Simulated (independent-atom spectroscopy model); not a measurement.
Angle-resolved photoemission from 7.3 nm TiSi₂ on SiC

Model calculation of the angle-resolved photoelectron peak ratio of a uniform film on a substrate, with effective attenuation lengths from TPP-2M inelastic mean free paths (nominal band gaps) corrected for elastic scattering by the single-scattering albedo, Dirac-Hartree-Slater cross sections, magic-angle geometry in the dipole approximation. Angles are from the surface normal. Film TiSi₂ (3.61 g/cm³) on SiC (3.21 g/cm³), photon energy 1486.7 eV, peaks Ti 2p3/2 (film) and C 1s (substrate).

Attenuation lengths: 1.92 nm for the film peak in the film, 2.19 nm for the substrate peak in the film and 2.32 nm in the substrate.

The ratio is R = R∞·[1 − exp(−d/(L_f cos θ))]/exp(−d/(L_s cos θ)), with L_f and L_s the first two lengths and R∞ = 1.845 the ratio of the bulk signals, which holds the third.

```
emission angle (°)  film/substrate ratio
                 0                  50.5
                10                  53.2
                20                  62.8
                30                  85.3
                40                   142
                45                   204
```
